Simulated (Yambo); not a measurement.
G0W0@PBEsol for a free-standing CdBr2 monolayer (symmetry P-3m1, slab cell 16.1 Å high) in Yambo (6×6×1 mesh, 5 Ry block, plasmon pole, screening fixed), without a terminator:

| bands N in G | gap Γ → Γ (eV) | shift of the valence edge (eV) |
|---|---|---|
| 64 | 5.660 | -0.440 |
| 94 | 5.695 | -0.717 |
| 134 | 5.692 | -0.874 |

Task: Extrapolate both columns to infinite N with E(N) = E∞ + A/N, test the form, and compare with the terminator.

Result: From two points, E∞ = (N2 E2 − N1 E1)/(N2 − N1). The two largest N give 5.68 eV for the gap and -1.24 eV for the shift; the two smallest give 5.77 eV and -1.31 eV. For the gap the slopes A are -7.0 and 0.9 eV: the form isn't reached, and its limit is uncertain. For the shift the slopes A are 56 and 49 eV: the 1/N form holds. With the Bruneval-Gonze terminator and 134 bands the run gives 5.72 eV and -1.13 eV, 0.04 eV and 0.11 eV from the extrapolated values: the terminator too is an estimate of the remainder. Block, mesh and the bands in W are held fixed.

Spin-orbit coupling is included.

Geometry relaxed with PBEsol; primitive cell a = 3.9701 Å, b = 3.9701 Å, c = 16.1000 Å, α = 90.00°, β = 90.00°, γ = 120.00°.

This is a model layer cut from the bulk structure; whether it is stable on its own was not checked.

A shift is the quasiparticle energy of the state minus its PBEsol energy.
